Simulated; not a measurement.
input.yaml

```yaml
crystal:
  lattice:
    - [4.919707, 0.0, 0.0]
    - [0.0, 4.919707, 0.0]
    - [0.0, 0.0, 4.919707]
  atoms:
    - { symbol: Li, position: [0.0, 0.0, 0.0] }
    - { symbol: "Y", position: [0.5, 0.5304896206, 0.0] }
    - { symbol: "Y", position: [0.5, 0.0, 0.5] }
    - { symbol: "Y", position: [0.0, 0.5, 0.5] }
basis:
  ecutwfc: 420
kpoints:
  mp_grid: { grid: [8, 8, 8] }
hamiltonian:
  xc: pbesol
scf:
  occupations: { method: gaussian, width: 0.1 }
output:
  forces: true
  stress: true
  eigenvalues: true
```

It can be run as
```bash
dft run input.yaml --threads 1 --pin off --backend cpu --events-out ev --progress --plain --runs-dir out  # memory cap (--max-ram) not shown
```

Computed with DFT PBEsol, scalar-relativistic, plane waves, PAW.

Abridged output (final results; tables in files aren't shown):

```
the search or the solves at the SCF's close seem to have found levels that the self-consistency loop had missed (the run counts 1). By its estimate they hold under 1e-12 electrons; where the run keeps them, the occupations were computed again with them
SCF 1 converged in 6 iterations: F = -11587.373608 eV  dr2 = 9.10e-8
SCF converged after 6 iterations
Free energy (F): -11587.373608 eV
Harris-Foulkes:  -11587.373608 eV  (|F-HF|=3.35e-8)
Internal energy: -11587.333432 eV  (E = F + TS)
E sigma→0 (E₀):  -11587.353520 eV
Entropy (-TS):   -0.040175 eV (-10.044 meV/atom)
Fermi energy:    7.780296 eV
--- Per-component energies (eV) ---
  E_band       = -486.112719
  E_kinetic    = 934.514891
  E_local      = -2138.372676  (includes V_loc(G=0)·N_el)
  E_nonlocal   = 122.855614
  E_hartree    = 687.755793
  E_xc         = -523.154821
  E_vxc        = -604.853341  (∫ρ·V_xc dr)
  E_paw        = -8340.064371  (= ΣΔE_a)
  E_vpaw       = -175.773920  (= ΣTr[D̂ρ^β])
  E_aug_tail   = 0.000026  (compensation charges beyond the density's cutoff)
  E_ewald      = -2331.314206
  E_core_change = 0.446318  (= ΣΔE_core)
  E_smearing   = -0.040175  (= −TS)
--- Forces (eV/Å), atoms counted from 1 ---
  atom   1  Li     0.00000000     0.07636324     0.00000000
  atom   2  Y      0.00000000    -0.39909160     0.00000000
  atom   3  Y      0.00000000     0.36309958     0.00000000
  atom   4  Y      0.00000000    -0.04035234     0.00000000
--- Stress (GPa, compression-positive) ---
       -1.562422       0.000000       0.000000
        0.000000      -1.552478       0.000000
        0.000000       0.000000      -1.345834
  P = ⅓ Tr σ = -1.4869 GPa (-14.869 kbar)
--- Band table (eV; the first three rows and the last of 125) ---
  k-point 0: bands = ["-37.1628", "-34.9157", "-34.8218", "-34.8172", "-15.1573", "-15.1527", "-15.1474", "-14.8418", "-14.8416", "-14.8324", "-14.6551", "-14.6547", "-14.6494", "3.2976", "5.8458", "7.0403", "7.0591", "7.4205", "7.4249", "7.4294", "9.7134", "9.7181"]
  k-point 1: bands = ["-37.1628", "-34.9125", "-34.8227", "-34.8195", "-15.1494", "-15.1369", "-15.1348", "-14.8587", "-14.8361", "-14.8296", "-14.6742", "-14.6623", "-14.6581", "3.4234", "5.9276", "6.9394", "7.1714", "7.4304", "7.4923", "7.5085", "9.5062", "9.5194"]
  k-point 2: bands = ["-37.1628", "-34.9035", "-34.8303", "-34.8208", "-15.1239", "-15.1085", "-15.0879", "-14.8807", "-14.8482", "-14.8216", "-14.7311", "-14.6806", "-14.6760", "3.7832", "6.0961", "6.6561", "7.4628", "7.5290", "7.6545", "7.7071", "9.1845", "9.2103"]
  k-point 124: bands = ["-37.1627", "-34.8525", "-34.8516", "-34.8490", "-15.3280", "-15.1168", "-15.1042", "-15.1011", "-14.6732", "-14.6728", "-14.6715", "-14.6692", "-14.6623", "6.1098", "6.3388", "6.3425", "6.3542", "8.2484", "8.2544", "8.2568", "8.6282", "9.3514"]
```

Self-consistency was reached.

Timing: the PBEsol single point behind this (4 atoms in its input) took 21 s of wall time on one thread (processor not recorded). The program was a development build.
